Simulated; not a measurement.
Re:
```
CELL_PARAMETERS angstrom
      2.57406     0.00000     0.00000
     -1.28703     2.22920     0.00000
      0.00000     0.00000    26.00000
ATOMIC_POSITIONS crystal
  Re 0.00000 0.00000 0.50000
```
The layer is periodic in x and y and isolated along z.

Relaxed with PBE.

### Question
All from plane-wave PAW PBE, unless another level is named. Give the electronic character.

### Answer
metallic.

### Question
What about the work function?

### Answer
5.71 eV.

### Question
Predict the gap with spin–orbit coupling.

### Answer
none.

Space group P6/mmm (flat triangular-type). The layer was typed in or built on a layer type; whether it exists free-standing was not checked. It is flat by the symmetry kept. The PBE relaxation kept the symmetry of its start; its stability against distortions is not shown here. The workflow began spin-polarised and lost its moments. The cell computed holds one atom, so no antiferromagnetic order was within reach. Spin–orbit coupling is left out wherever it is not named.

Potentials: the later of the program's two PAW sets.
